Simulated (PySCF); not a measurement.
## CdF2 (SMILES [F][Cd][F]): properties at several levels of theory

```json
[
 {"quantity": "dipole moment", "value": "0.00 D", "level": "M06-2X/def2-TZVPD, PySCF", "conditions": "[1]"},
 {"quantity": "dipole moment", "value": "0.00 D", "level": "r2SCAN/def2-TZVPD, PySCF", "conditions": "[1]"},
 {"quantity": "highest occupied level", "value": "-12.21 eV", "level": "M06-2X/def2-TZVPD, PySCF", "conditions": "[1]"},
 {"quantity": "highest occupied level", "value": "-8.65 eV", "level": "r2SCAN/def2-TZVPD, PySCF", "conditions": "[1]"},
 {"quantity": "mean static polarisability", "value": "24.1 bohr³", "level": "M06-2X/def2-TZVPD, PySCF", "conditions": "[1]"},
 {"quantity": "mean static polarisability", "value": "27.4 bohr³", "level": "r2SCAN/def2-TZVPD, PySCF", "conditions": "[1]"},
 {"quantity": "orbital gap", "value": "10.46 eV", "level": "M06-2X/def2-TZVPD, PySCF", "conditions": "[1]"},
 {"quantity": "orbital gap", "value": "5.50 eV", "level": "r2SCAN/def2-TZVPD, PySCF", "conditions": "[1]"}
]
```

[1] gas phase, geometry PBE0-D3(BJ)/def2-TZVP.

Each value carries the errors of the level beside it; levels differ from row to row.
